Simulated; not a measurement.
A plane-wave DFT run (scalar-relativistic PAW potentials unless the input names others): input and command.

```yaml
crystal:
  lattice:
    - [4.2192520567, 0.0, 0.0]
    - [0.0, 4.2192520567, 0.0]
    - [0.0, 0.0, 13.3032715721]
  atoms:
    - { symbol: Cd, position: [0.0, 0.0, 0.0] }
    - { symbol: Cd, position: [0.5, 0.5, 0.5] }
    - { symbol: Br, position: [0.0, 0.5, 0.1203011686] }
    - { symbol: Br, position: [0.0, 0.5, 0.6203011686] }
    - { symbol: Br, position: [0.5, 0.0, 0.3796988314] }
    - { symbol: Br, position: [0.5, 0.0, 0.8796988314] }
basis:
  ecutwfc: 420
kpoints:
  mp_grid: { grid: [6, 6, 2] }
hamiltonian:
  xc: pbe
scf:
  occupations: { method: gaussian, width: 0.02 }
  max_iter: 1
output:
  forces: true
  eigenvalues: true
  stress: true
```

```bash
dft run input.yaml --threads 1 --pin off --max-ram 2560MiB --backend cpu --events-out ev --progress --plain --runs-dir out
```

Abridged log:
```
Pseudopotentials: kind: paw
Pseudopotential: Cd, paw, valence charge 20, recommended cutoff 420 eV (normal)
Pseudopotential: Br, paw, valence charge 7, recommended cutoff 420 eV (normal)
Functional definition: PBE
Crystal: 6 atoms, lattice volume = 236.826 Å³
Basis set: ecut = 420 eV, 4593 PW (Γ), exchange–correlation on 60×60×180 points (8 copies of the dense FFT grid, shifted against one another)
Bands: 41, of which v1, the nominal top of the filled ones, is band 34 counted from 1 (33 counted from 0)
Symmetry: 16 space group operations
Space group: P42/nmc (ITA 137), of the structure as read, at distance tolerance 6.2e-5 Å
k-points: 20 of 72
Initial density: superposition of atomic densities (neutral atoms: chi_scale 0, normalization atom), corrected by the library's trained network
Initial wavefunctions: pseudopotential atomic-orbital guess
Functional: x = pbe(κ = 0.804, μ = 0.21951497), c = pbe(β = 0.06672455)
SCF iter   1: F=—  HF=-27646.831659 eV  |F-HF|=—  |Δ(HF+E_count)|=         —  Δρ=6.53e-4  dr2=4.39e-3  ethr=1.77e-3  ⟨swp⟩=7.2  Hψ=9062  notcnv=0
```

Task: What should be changed?

Result: The fault is too few SCF iterations (scf.max_iter: not typed → 1, the first being the value of the sound run). Setting it back cures it. The log, from which this was withheld above, says: «Error: did not converge after 1 iterations: dr2 = 4.39e-3 (threshold 1.00e-7), under the density mixer `msr1`, which `scf.mixing.algorithm: auto` chose by the deck's other keys (type `scf.mixing.algorithm: msr1` to keep it); raise `scf.max_iter`, which need not help a stalled SCF, or adjust the mixing (`scf.mixing`) or, under a smearing, its width (`scf.occupations.width` …» The run stopped without converging. A reference run on usual settings, whose relaxation ended at this geometry, converged, and the end of its own relaxation has pressure 0.01 GPa, largest force 0.002 eV/Å, gap on the mesh 2.68 eV.

The run took 2.4 s on 1 thread of Intel(R) Xeon(R) 6975P-C (Granite Rapids), with other jobs on the host, peak memory 0.48 GiB.